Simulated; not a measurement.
BaMgF₄ in space group Cmc2_1 (No. 36; Pearson symbol oS24) at seven volumes, PBEsol (plane waves, PAW), shape and atoms relaxed at each. One row is withheld.

| V (Å³/atom) | P (GPa) | gap on the k-mesh (eV) |
|---|---|---|
| 13.165 | 5.91 | 7.46 |
| 13.599 | 3.79 | 7.33 |
| 14.033 | ? | ? |
| 14.467 | 0.00 | 6.99 |
| 14.901 | -1.63 | 6.81 |
| 15.335 | -3.06 | 6.65 |
| 15.769 | -4.29 | 6.51 |

Task: Fit the shown pressures and predict the withheld one.

Result: P = (3/2)B₀(x^(7/2) − x^(5/2))[1 + (3/4)(B′ − 4)(x − 1)] with x = (V₀/V)^(2/3). Least squares on the six rows gives V₀ = 14.466 Å³/atom, B₀ = 56.1 GPa, B′ = 2.55. At V = 14.033, x = 1.0205 and P = 1.77 GPa. The run itself gave 1.87 GPa.

Task: Do the same for the gap.

Result: A parabola in y = ln(V/V₀) gives E_g = 6.99 + (-5.4)y + (-3)y² eV; at y = -0.0304 that is 7.15 eV. The run gave 7.19 eV, so this parabola misses some of the gap's change with volume. The gaps alone don't tell whether a smooth curve of higher order would do or the band edges move to other bands or points.

The workflow started from a Materials Project entry (that database holds measured and hypothetical structures alike); the Crystallography Open Database files this formula in space group No. 36, but the cells were not matched. Its standing as an ambient phase is unchecked. Symmetry was held in the PBEsol relaxation; of distortions, only those at the zone centre were tested. Spin–orbit coupling is left out wherever it is not named.

Potentials: the earlier of the program's two PAW sets. The files were generated under PBE; for other functionals the program regenerates the frozen cores, and for LDA and PBEsol the local potential too.
